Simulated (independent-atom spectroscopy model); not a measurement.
**X-ray reflectivity of In / VO₂ / CdTe / SiC**

Simulated: specular X-ray reflectivity by Parratt recursion with Névot-Croce roughness and Henke factors; no beam divergence or background; θ is the grazing angle of incidence, not 2θ. Photon energy 10000 eV; layers from the top.

```tsv
layer	density (g/cm³)	thickness (nm)	roughness of its top (nm)
In	6.86	2.28	0.67
VO₂	4.01	16.5	0.49
CdTe	5	3.87	0.24
SiC	3.21	substrate	0.62
```

```
θ (°)  log₁₀ R
 0.08    -0.02
 0.11    -0.03
 0.14    -0.04
 0.17    -0.05
  0.2    -0.08
 0.23    -0.25
 0.26    -0.91
 0.29    -1.12
 0.32    -1.12
 0.35    -1.45
 0.38    -1.85
 0.41    -1.77
 0.44    -1.70
 0.47    -1.85
  0.5    -2.16
 0.53    -2.37
 0.56    -2.28
 0.59    -2.23
 0.62    -2.35
 0.65    -2.59
 0.68    -2.78
 0.71    -2.77
 0.74    -2.75
 0.77    -2.83
  0.8    -3.00
 0.83    -3.16
 0.86    -3.22
 0.89    -3.25
 0.92    -3.35
 0.95    -3.50
 0.98    -3.61
 1.01    -3.65
 1.04    -3.70
 1.07    -3.85
  1.1    -4.09
 1.13    -4.26
 1.16    -4.23
 1.19    -4.19
 1.22    -4.30
 1.25    -4.60
```

The reflectivity stays below one half from 0.26° on. Away from its ends the grid shows 4 minima deeper than 0.02 in log₁₀ R, and log₁₀ R is -4.6 at 1.25°.
